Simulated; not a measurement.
The relaxed structure here is a generated cell of W: the first start was made by placing the elements on the sites of a structure type, and the end was not matched to a known phase here, so it may be hypothetical. Known forms of W include space group No. 229.

A relaxed structure of W. Method: r2SCAN (plane waves to 500 eV, PAW, scalar-relativistic).

```
CELL_PARAMETERS angstrom
      0.00000     2.20122     4.95835
      1.53311     0.00000     4.95835
      1.53311     2.20122     0.00000
ATOMIC_POSITIONS crystal
  W  0.13281 0.13281 0.86719
  W  0.86719 0.86719 0.13281
```

Task: Determine the symmetry and give the standard cell with its independent sites.

Result: Space group Fmmm (No. 69); a = 3.066 Å, b = 4.402 Å, c = 9.917 Å, α = β = γ = 90.00°

| atom | site | symmetry | x | y | z |
|---|---|---|---|---|---|
| W | 8i | mm2 | 0.0000 | 0.0000 | 0.1328 |

Task: Give the shortest distances between elements (the closest pairs, up to four, under 3.6 Å).

Result: W–W 2.63 Å.

```json
{
 "volume_per_atom": "16.73 Å³",
 "band_gap": "no gap (metallic)",
 "Density of states at the Fermi level": "about 0.71 states/eV/atom (0.05 eV Fermi–Dirac broadening, 19×19×19 k-mesh)"
}
```

No spin polarisation in the result.

The run could not lower the symmetry of its start; a shaken copy of this end point relaxes with r2SCAN to Im-3m (No. 229), 0.79 eV/atom lower.
